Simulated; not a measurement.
TiPbO$_{3}$:
```xyz
5
Lattice="3.8427 0.0000 0.0000 0.0000 3.8427 0.0000 0.0000 0.0000 4.4855" Properties=species:S:1:pos:R:3 pbc="T T T"
Ti     1.9214     1.9214     2.6549
Pb     0.0000     0.0000     0.6297
O      0.0000     1.9214     2.1931
O      1.9214     0.0000     2.1931
O      1.9214     1.9214     4.3960
```

Relaxed with r²SCAN.

Question: Give the optical modes at the zone centre with their infrared and Raman activity from DFPT, r²SCAN (plane waves, PAW).

Answer: Transverse frequencies, without the LO–TO term; a row sums one degenerate level.

```csv
ω (cm⁻¹),degeneracy,IR ((D/Å)²/amu),Raman (Å⁴/amu),activity,symmetry
99,2,13.18,11,IR+Raman,E
171,1,5.89,77,IR+Raman,A1
249,2,83.38,190,IR+Raman,E
277,2,2.24,99,IR+Raman,E
285,1,0.00,120,Raman,B1
401,1,15.07,19,IR+Raman,A1
513,2,26.22,470,IR+Raman,E
739,1,27.37,1000,IR+Raman,A1
```

Question: How high does the top mode go among those that the LO–TO term moves?

Answer: 680 cm⁻¹ for q along x, 680 cm⁻¹ for q along y, 859 cm⁻¹ for q along z.

Space group P4mm. Its axis ratio c/a = 1.17 departs by over 6 % from that of the usual cell of this phase: another minimum, or an error of the functional. The r²SCAN relaxation kept the symmetry of its start; phonons on a q-mesh show no instability. No spin polarisation was allowed. Spin–orbit coupling is left out wherever it is not named.

Potentials: the earlier of the program's two PAW sets.
